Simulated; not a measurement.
Input:

Input:
```yaml
crystal:
  lattice:
    - [-1.8669258066, 1.8669258066, 3.3199662022]
    - [1.8669258066, -1.8669258066, 3.3199662022]
    - [1.8669258066, 1.8669258066, -3.3199662022]
  atoms:
    - { symbol: Ba, position: [0.0, 0.0, 0.0] }
    - { symbol: O, position: [0.3907498475, 0.3907498475, 0.0] }
    - { symbol: O, position: [0.6092501525, 0.6092501525, 0.0] }
kpoints:
  mp_grid: { grid: [8, 8, 8] }
hamiltonian:
  xc: lda
  pseudopotentials: { kind: paw }
scf:
  occupations: { method: fixed }
phonons:
  method: dfpt
  response_accuracy: low
  qmesh: [4, 4, 4]
  interpolated_qmesh: [20, 20, 20]
  dielectric: true
  rigid_motions: translations
  temperatures: { t_max: 1000, t_step: 50 }
  qpath:
    path:
      - [[0.0, 0.0, 0.0], [0.0, 0.0, 0.5], [0.25, 0.25, 0.25], [0.0, 0.5, 0.0], [0.0, 0.0, 0.0], [0.5, 0.5, -0.5], [0.3290545374, 0.6709454626, -0.3290545374]]  # Γ-X-P-N-Γ-M-S
      - [[-0.3290545374, 0.3290545374, 0.3290545374], [0.0, 0.0, 0.0]]  # S_0-Γ
      - [[0.0, 0.0, 0.5], [-0.1581090748, 0.1581090748, 0.5]]  # X-R
      - [[0.5, 0.5, -0.1581090748], [0.5, 0.5, -0.5]]  # G-M
    npoints: 9
```

Output (shortened):

```
WARN phonons: the dynamical matrix that this run interpolates holds no multipole term above the dipole-dipole one, and a site of this crystal is no centre of …
zone centre: on kpoints.mp_grid the ground state, and the responses unless they are solved on pairs of k-points, stand on 150 of the mesh's 512 k-points, …
Pseudopotentials: kind: paw
Pseudopotential: Ba, paw, valence charge 10
Pseudopotential: O, paw, valence charge 6
Functional definition: SPW92
Crystal: 3 atoms, lattice volume = 46.286 Å³
Basis set: ecut = 420 eV, 887 PW (Γ), exchange–correlation on 60×60×60 points (8 copies of the dense FFT grid, shifted against one another)
Bands: 15, of which v1, the nominal top of the filled ones, is band 11 counted from 1 (10 counted from 0)
Symmetry: 16 space group operations
k-points: 150 of 512 (irreducible under 2 space group operations, time reversal used)
PAW frozen core: Ba, regenerated for the run's functional, and the local potential with it
PAW frozen core: O, regenerated for the run's functional, and the local potential with it
Initial wavefunctions: pseudopotential atomic-orbital guess
Eigensolver: davidson
Functional: x = slater, c = lda
all-band conjugate gradients solve this SCF's bands
SCF 1 converged in 8 iterations: F = -6891.050567 eV  dr2 = 4.95e-12
SCF converged after 8 iterations
Free energy (F): -6891.050567 eV
Harris-Foulkes:  -6891.050567 eV  (|F-HF|=1.82e-12)
Internal energy: -6891.050567 eV  (E = F + TS)
E sigma→0 (E₀):  -6891.050567 eV
Fermi energy:    9.153311 eV
--- Per-component energies (eV) ---
  E_band       = -18.578037
  E_kinetic    = 518.748337
  E_local      = -924.676629  (includes V_loc(G=0)·N_el)
  E_nonlocal   = 160.499676
  E_hartree    = 331.147452
  E_xc         = -313.605114
  E_vxc        = -324.524377  (∫ρ·V_xc dr)
  E_paw        = -5350.875168  (= ΣΔE_a)
  E_vpaw       = -110.924762  (= ΣTr[D̂ρ^β])
  E_aug_tail   = 0.004862  (compensation charges beyond the density's cutoff)
  E_ewald      = -1312.770341
  E_core_change = 0.476359  (= ΣΔE_core)
  E_smearing   =  0.000000  (= −TS)
  E_closure    =  0.000000  (closes the sum)
  Σ components = -6891.050567   (vs F -6891.050567, Δ=0.00e0)
--- Band table (eV; the first three rows and the last of 150) ---
  k-point 0: bands = ["-16.9511", "-11.7192", "-4.8935", "-1.5014", "-1.5014", "-1.4484", "2.4522", "5.4122", "5.4122", "7.8459", "7.8459", "12.3720", "13.9346", "14.6288", "16.4365"]
  k-point 1: bands = ["-16.8635", "-11.8387", "-4.9596", "-1.6856", "-1.4358", "-1.3531", "2.5371", "4.6984", "5.4621", "7.6329", "8.1889", "13.0986", "14.5781", "14.7342", "16.1098"]
  k-point 2: bands = ["-16.6597", "-12.0414", "-5.1412", "-2.0974", "-1.6287", "-1.3202", "2.7652", "4.3099", "5.6225", "7.1691", "8.7982", "14.4595", "14.9924", "15.7447", "15.8502"]
  k-point 149: bands = ["-16.6765", "-11.9169", "-6.3636", "-1.8605", "-1.8605", "-0.4804", "3.5188", "5.5191", "5.5191", "9.1533", "9.1533", "11.0864", "13.8147", "15.3500", "17.3480"]
  band table: 15 of 15 bands, residual norms ≤ 1.0e-3 eV
--- Phonons (Γ-DFPT): 4 representative perturbations + reference, on 150 of 512 k-points (Σ response iterations 12) ---
  k mesh reduced under 2 symmetry operations, with k and −k counted as one. Each operation leaves every solved perturbation unchanged …
  ASR residual: 5.737e-5 → 0.000e0 eV/Å²; symmetrization residual: 9.128e-6 eV/Å²
  ASR residual per site (eV/Å²): 5.74e-5 4.26e-5 4.26e-5
  Γ frequencies (cm⁻¹): 0.00 0.00 0.00 178.14 178.14 186.08 186.08 195.89 942.65
  ε∞ (high-frequency dielectric tensor):
        3.611225     0.000000     0.000000
        0.000000     3.611225     0.000000
        0.000000     0.000000     3.934170
  ε⁰ (static dielectric tensor: ions relaxed, cell fixed):
       14.830718     0.000000     0.000000
        0.000000    14.830718     0.000000
        0.000000     0.000000    12.888942
  ε⁰ − ε∞ (ionic part):
       11.219493     0.000000     0.000000
        0.000000    11.219493     0.000000
        0.000000     0.000000     8.954771
  softest optical mode at Γ: 178.14 cm⁻¹; the repairs (sum rule, projections) moved no ω² at Γ by more than (1.46 cm⁻¹)²
  Born effective charges Z* (e; rows j = field, columns β = displacement):
    site 0:
         2.94813    0.00000    0.00000
         0.00000    2.94813    0.00000
         0.00000    0.00000    2.89623
    site 1:
        -1.47407    0.00000    0.00000
         0.00000   -1.47407    0.00000
         0.00000    0.00000   -1.44811
    site 2:
        -1.47407    0.00000    0.00000
         0.00000   -1.47407    0.00000
         0.00000    0.00000   -1.44811
  Z* charge neutrality: 2.492e-5 e pre-enforcement
  k-mesh period / interband length: 33.9 Å / 1.28 Å = 26.45 at k = (0.0000, -0.5000, 0.0000), direct gap 3.777 eV — 14 or more, which is no proof of convergence
  optical modes at Γ without the LO–TO term, one row a degenerate level:
      ω (cm⁻¹)  modes    IR ((D/Å)²/amu)
        178.14      2            15.4535
        186.08      2             0.0000
        195.89      1             7.4571
        942.65      1             0.0000
  optical modes at Γ + LO–TO along q̂ = [1.0000, 0.0000, 0.0000]:
      ω (cm⁻¹)  modes    IR ((D/Å)²/amu)
        178.14      1             7.7268
        186.08      2             0.0000
        195.89      1             7.4571
        361.01      1             7.7268
        942.65      1             0.0000
  optical modes at Γ + LO–TO along q̂ = [0.0000, 1.0000, 0.0000]:
      ω (cm⁻¹)  modes    IR ((D/Å)²/amu)
        178.14      1             7.7268
        186.08      2             0.0000
        195.89      1             7.4571
        361.01      1             7.7268
        942.65      1             0.0000
  optical modes at Γ + LO–TO along q̂ = [0.0000, 0.0000, 1.0000]:
      ω (cm⁻¹)  modes    IR ((D/Å)²/amu)
        178.14      2            15.4535
        186.08      2             0.0000
        354.57      1             7.4571
        942.65      1             0.0000
  non-analytic LO–TO correction: the dipole-dipole term of the run's Born effective charges and high-frequency dielectric tensor (where they are solved with …
--- Phonons (arbitrary-q DFPT): 13 irreducible q on the 4×4×4 mesh ---
  q = [0.0000, 0.0000, 0.0000] (star 1, of the zone-centre solve; hermiticity 5.15e-7, symmetrization 8.01e-8):  0.00  0.00 0.00 178.14 178.14 186.08 186.08 195.89 942.65
  q = [0.0000, 0.0000, 0.2500] (star 4, 4 solved perturbations in 904 linear systems a pass and spin channel, the states on 288 of 512 k-point pairs; hermiticity 3.33e-7, symmetrization 1.56e-14): 61.25 61.67 130.40 149.68 183.71 216.17 218.40 307.62 941.46
  q = [0.0000, 0.0000, -0.5000] (star 2, 4 solved perturbations in 490 linear systems a pass and spin channel, the states on 150 of 512 k-point pairs; hermiticity 2.39e-7, symmetrization 2.85e-14): 79.66 84.05 122.29 182.89 193.96 232.67 234.83 254.32 942.44
  q = [0.0000, 0.2500, 0.0000] (star 8, 6 solved perturbations on 288 of 512 k-point pairs; hermiticity 3.66e-7, symmetrization 1.41e-14): 63.27 66.90 114.16 167.64 177.41 199.78 206.84 346.23 942.91
  q = [0.0000, 0.2500, 0.2500] (star 16, 6 solved perturbations on 512 of 512 k-point pairs: no pair is spared here; hermiticity 2.82e-7, symmetrization 5.09e-15): 87.93 100.97 139.21 172.52 198.30 223.74 229.67 282.85 942.81
  q = [0.0000, -0.5000, 0.0000] (star 4, 6 solved perturbations on 150 of 512 k-point pairs; hermiticity 3.31e-7, symmetrization 1.17e-14): 81.37 90.49 149.94 169.48 171.78 218.53 218.71 328.23 943.17
  q = [0.0000, -0.5000, 0.2500] (star 8, 4 solved perturbations in 1600 linear systems a pass and spin channel, the states on 512 of 512 k-point pairs; hermiticity 3.21e-7, symmetrization 7.67e-15): 86.54 90.06 139.46 167.80 180.82 216.39 221.19 311.54 944.30
  q = [0.2500, 0.2500, 0.2500] (star 2, 4 solved perturbations in 454 linear systems a pass and spin channel, the states on 140 of 512 k-point pairs; hermiticity 2.55e-7, symmetrization 1.88e-14): 98.92 106.74 106.74 189.09 189.09 243.40 243.40 255.13 944.17
  q = [0.2500, 0.2500, -0.2500] (star 2, 4 solved perturbations in 528 linear systems a pass and spin channel, the states on 164 of 512 k-point pairs; hermiticity 1.38e-7, symmetrization 1.68e-14): 49.68 49.68 115.21 173.93 173.93 201.41 201.41 322.29 946.91
  q = [0.2500, -0.5000, -0.5000] (star 8, 6 solved perturbations on 288 of 512 k-point pairs; hermiticity 5.24e-7, symmetrization 4.89e-15): 75.65 107.20 137.56 161.92 170.79 215.20 235.98 301.34 945.25
  q = [0.2500, -0.2500, 0.2500] (star 4, 6 solved perturbations on 164 of 512 k-point pairs; hermiticity 4.29e-7, symmetrization 2.06e-14): 82.29 95.10 149.04 155.33 169.00 218.81 240.70 309.49 941.49
  q = [0.2500, -0.2500, -0.5000] (star 4, 4 solved perturbations in 904 linear systems a pass and spin channel, the states on 288 of 512 k-point pairs; hermiticity 2.30e-7, symmetrization 2.03e-14): 100.97 116.99 122.37 175.98 185.18 226.76 250.11 261.21 943.69
  q = [-0.5000, -0.5000, -0.5000] (star 1, 4 solved perturbations in 308 linear systems a pass and spin channel, the states on 95 of 512 k-point pairs; hermiticity 2.24e-7, symmetrization 1.92e-14): 66.19 66.19 140.02 175.41 175.41 211.05 211.05 286.14 947.33
  sum rule: each row above includes the acoustic sum rule's correction from the zone centre's row sums; it moved no ω² by more than (0.85 cm⁻¹)²
  mesh force constants: q→R imaginary residual 4.50e-19; ASR residual 5.737e-5 → 0.000e0 eV/Å²; symmetrization residual 2.487e-14 eV/Å²
  interpolated dispersion: 86 rows × 9 modes
  density of states and harmonic sums: on the 20×20×20 q-mesh, interpolated from the force constants of a 4×4×4 supercell (with the dipole–dipole term)
  largest difference from the sums on the solved wave vectors: F 1.15e-2 eV, S 1.55e-5 and C_V 3.99e-6 eV/K
  zero-point energy: 0.145130 eV/cell   skipped modes (ω ≤ 0): 3   left out of the sums: 4.17e-5 of the cell's modes …
```

Cost: very roughly 27 core-minutes on shared cores.

Space group I4/mmm (MoSi2 or CaC2 type). The workflow started from a Materials Project entry (that database holds measured and hypothetical structures alike); the Crystallography Open Database files this formula in space group No. 139, but the cells were not matched. Its standing as an ambient phase is unchecked. The LDA relaxation kept the symmetry of its start. Spin–orbit coupling is left out wherever it is not named.

Potentials: the later of the program's two PAW sets.

The program is a plane-wave DFT code.
